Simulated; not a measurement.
Relaxed-ion elastic tensor of MgS (rock salt, space group No. 225) in GPa (Voigt order), plane-wave PAW PBEsol; density 2.69 g/cm³, 17.39 Å³ per atom.

|  | 1 | 2 | 3 | 4 | 5 | 6 |
|---|---|---|---|---|---|---|
| 1 | 153 | 40.9 | 40.9 | 0.0 | 0.0 | 0.0 |
| 2 | 40.9 | 153 | 40.9 | 0.0 | 0.0 | 0.0 |
| 3 | 40.9 | 40.9 | 153 | 0.0 | 0.0 | 0.0 |
| 4 | 0.0 | 0.0 | 0.0 | 54.2 | 0.0 | 0.0 |
| 5 | 0.0 | 0.0 | 0.0 | 0.0 | 54.2 | 0.0 |
| 6 | 0.0 | 0.0 | 0.0 | 0.0 | 0.0 | 54.2 |

**Question.** Is the crystal mechanically stable?

**Answer.** Yes: the smallest eigenvalue of C is 54.2 GPa.

**Question.** Work out the Voigt, Reuss and Hill averages.

**Answer.** K_V = 78.1, K_R = 78.1, K_H = 78.1; G_V = 54.8, G_R = 54.8, G_H = 54.8 GPa.

**Question.** Give Young's modulus, Poisson's ratio, Pugh's ratio and the universal anisotropy index.

**Answer.** E = 9KG/(3K + G) = 133 GPa; ν = 0.22; K/G = 1.43 (brittle by the Pugh limit of 1.75); A_U = 5G_V/G_R + K_V/K_R − 6 = 0.00.

**Question.** Estimate the sound speeds and the Debye temperature.

**Answer.** v_l = √((K + 4G/3)/ρ) = 7500 m/s, v_t = √(G/ρ) = 4510 m/s, mean 4990 m/s; Θ = (h/k)(3n/4πV)^(1/3) v_m = 574 K.

**Question.** Give the Zener ratio and Young's modulus along [100], [110] and [111].

**Answer.** A = 2C44/(C11 − C12) = 0.97; 1/E = S11 − 2(S11 − S12 − S44/2)Γ with Γ = 0, 1/4, 1/3 gives 135, 133, 132 GPa.

**Question.** Solve the Christoffel equation for the three sound speeds along [100], [110], [111].

**Answer.** Eigenvalues of C_ijkl n_j n_l equal ρv². In km/s, slowest first: [100] 4.49, 4.49, 7.53; [110] 4.49, 4.55, 7.49; [111] 4.53, 4.53, 7.47.

Space group Fm-3m (rock salt). The cell was relaxed with PBEsol under the symmetry of its start; phonons on a q-mesh show no instability.

Potentials: the earlier of the program's two PAW sets. The files were generated under PBE; for other functionals the program regenerates the frozen cores, and for LDA and PBEsol the local potential too.
